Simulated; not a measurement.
A sheet of C4H (hydrogen-terminated lonsdaleite (0001) sheet of 4 bilayers, P-6m2 in the vacuum cell, 10 atoms) under equal strain ε along x and y, atoms relaxed, plane-wave PAW r²SCAN+D4. Strained cells keep size and symmetry, so buckling is not allowed; words on stability below refer to the unstrained layer.

```json
[
 {"ε (%)": "-4", "tension xx (N/m)": "-54.37", "gap on the k-mesh (eV)": "2.30"},
 {"ε (%)": "-2", "tension xx (N/m)": "?", "gap on the k-mesh (eV)": "?"},
 {"ε (%)": "0", "tension xx (N/m)": "0.00", "gap on the k-mesh (eV)": "2.88"},
 {"ε (%)": "2", "tension xx (N/m)": "20.54", "gap on the k-mesh (eV)": "3.09"},
 {"ε (%)": "4", "tension xx (N/m)": "37.39", "gap on the k-mesh (eV)": "3.24"}
]
```

Task: Fit the shown tensions and predict the withheld one.

Result: A parabola gives σ = -0.12 + 1146.0ε + (-5243)ε² N/m, whose slope estimates C11 + C12. At ε = -0.02 that is -25.14 N/m. The run itself gave -24.78 N/m.

Task: Do the same for the gap, with a straight line.

Result: E_g = 2.82 + (11.96)ε eV gives 2.58 eV. The run gave 2.62 eV.

The layer was typed in or built on a layer type; whether it exists free-standing was not checked. The r²SCAN+D4 relaxation kept the symmetry of its start; its stability against distortions is not shown here.

Potentials: the later of the program's two PAW sets.
